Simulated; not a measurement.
This cell of HgSe (zinc blende) is off equilibrium:

```xyz
2
Lattice="0.0000 3.0666 3.0666 3.0666 0.0000 3.0666 3.0666 3.0666 0.0000" Properties=species:S:1:pos:R:3 pbc="T T T"
Se     1.5333     1.5333     1.5333
Hg     0.1600     0.0000     0.0000
```

Level of theory: PBEsol (plane waves to 420 eV, PAW, scalar-relativistic). k mesh 8×8×8 (Γ-centred), Fermi-Dirac smearing 0.05 eV. Energies are smeared free energies. Stress and pressure are positive under compression. With partly filled bands, energies and forces of such displacements shift with the k mesh and the smearing. At this level the bands of HgSe touch or barely overlap. HgSe was relaxed with its symmetry unable to fall. Spin-orbit coupling is left out, though Hg is heavy. The PAW data are the program's earlier set.

### Question
Predict the force on every atom, in eV/Å.

### Answer
```csv
atom,Fx,Fy,Fz
Se1,0.502,0.000,0.000
Hg2,-0.502,0.000,0.000
```

### Question
Give the stress tensor in GPa and the pressure.

### Answer
```
    0.1      0.0      0.0
    0.0      0.7      2.1
    0.0      2.1      0.7
```
The pressure, a third of the trace, is 0.5 GPa.

### Question
In it atom 2 sits (0.160, 0.000, 0.000) Å away from its relaxed site. What is its energy relative to the relaxed cell?

### Answer
41 meV/cell.

(A displaced cell: forces are minus the slopes of the energy, force constants its curvatures, and phonons follow from these.)
